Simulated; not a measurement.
Starting cell, LaTaO4 (space group Cmc2_1):

```
CELL_PARAMETERS angstrom
      1.95803    -7.22927     0.00000
      1.95803     7.22927     0.00000
      0.00000     0.00000     5.55795
ATOMIC_POSITIONS crystal
  La 0.82910 0.17090 0.16776
  La 0.17090 0.82910 0.66776
  Ta 0.58593 0.41407 0.21653
  Ta 0.41407 0.58593 0.71653
  O  0.91332 0.08668 0.74941
  O  0.08668 0.91332 0.24941
  O  0.46747 0.53253 0.06232
  O  0.53253 0.46747 0.56232
  O  0.70030 0.29970 0.42379
  O  0.29970 0.70030 0.92379
  O  0.66533 0.33467 0.94679
  O  0.33467 0.66533 0.44679
```

A phonon eigenvector at Γ is frozen into this cell: atom i moves by Q times the vector below, so Q is the largest atomic displacement, in Å. The cell is held.

```json
[
 {"atom": "La1", "x": "0.000", "y": "0.021", "z": "-0.033"},
 {"atom": "La2", "x": "0.000", "y": "-0.021", "z": "-0.033"},
 {"atom": "Ta3", "x": "0.000", "y": "-0.041", "z": "-0.036"},
 {"atom": "Ta4", "x": "0.000", "y": "0.041", "z": "-0.036"},
 {"atom": "O5", "x": "0.000", "y": "-0.379", "z": "-0.264"},
 {"atom": "O6", "x": "0.000", "y": "0.379", "z": "-0.264"},
 {"atom": "O7", "x": "0.000", "y": "-0.170", "z": "0.199"},
 {"atom": "O8", "x": "0.000", "y": "0.170", "z": "0.199"},
 {"atom": "O9", "x": "0.000", "y": "0.208", "z": "0.978"},
 {"atom": "O10", "x": "0.000", "y": "-0.208", "z": "0.978"},
 {"atom": "O11", "x": "0.000", "y": "0.521", "z": "-0.226"},
 {"atom": "O12", "x": "0.000", "y": "-0.521", "z": "-0.226"}
]
```

Method: LDA (plane waves to 420 eV, PAW, scalar-relativistic). k mesh 7×7×5 (Γ-centred), Fermi-Dirac smearing 0.05 eV. The energy includes the smearing's −TS. LaTaO4 is run without spin polarisation. LaTaO4 was relaxed with its symmetry unable to fall. Spin-orbit coupling is left out, though Ta is heavy. The zero of ΔE is the undisplaced structure.

```
Q (Å)   ΔE (eV/cell)
------  ------------
-0.180         0.595
-0.120         0.260
-0.060         0.064
0.000          0.000
0.060          0.063
0.120          0.249
0.180          0.554
```

Which DFPT wavenumber at Γ belongs to this mode?
A) 295 cm⁻¹
B) 219 cm⁻¹
C) 426 cm⁻¹
D) 671 cm⁻¹

C, 426 cm⁻¹. The curvature of the scan gives 426 cm⁻¹

(A displaced cell: forces are minus the slopes of the energy, force constants its curvatures, and phonons follow from these.)
